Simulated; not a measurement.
Co3C (Fm-3m), relaxed and computed with several functionals (plane waves, PAW).

| functional | a (Å) | ΔH_f (eV/atom) | B₀ by P(V) fit (GPa) | spin order and moments (μB) |
|---|---|---|---|---|
| PBE | 5.337 | 0.93 | 207 | ferromagnetic; net 1.10 per atom; largest site about 1.6 |
| PBEsol | 5.253 | 0.89 | 241 | ferromagnetic; net 1.05 per atom; largest site about 1.5 |
| r²SCAN | 5.311 | 0.97 | 210 | ferromagnetic; net 1.29 per atom; largest site about 1.9 |

Spin orders computed, not proven ground states: Co3C, Fm-3m (C on 4a, Co on 4b, Co on 8c) with PBE ferromagnetic; Co3C, Fm-3m (C on 4a, Co on 4b, Co on 8c) with PBEsol ferromagnetic; Co3C, Fm-3m (C on 4a, Co on 4b, Co on 8c) with r²SCAN ferromagnetic. Constructed cells (a structure type filled with these elements, in neither database checked): Co3C, Fm-3m (C on 4a, Co on 4b, Co on 8c). All cells were relaxed under the symmetry of their starts (and spin orders); stability against distortions was not tested throughout.

Potentials: the earlier of the program's two PAW sets. The files were generated under PBE; for other functionals the program regenerates the frozen cores, and for LDA and PBEsol the local potential too.

The program is a plane-wave DFT code.

Formation energies count from the lowest solids of the elements computed at the same level, not from gases.
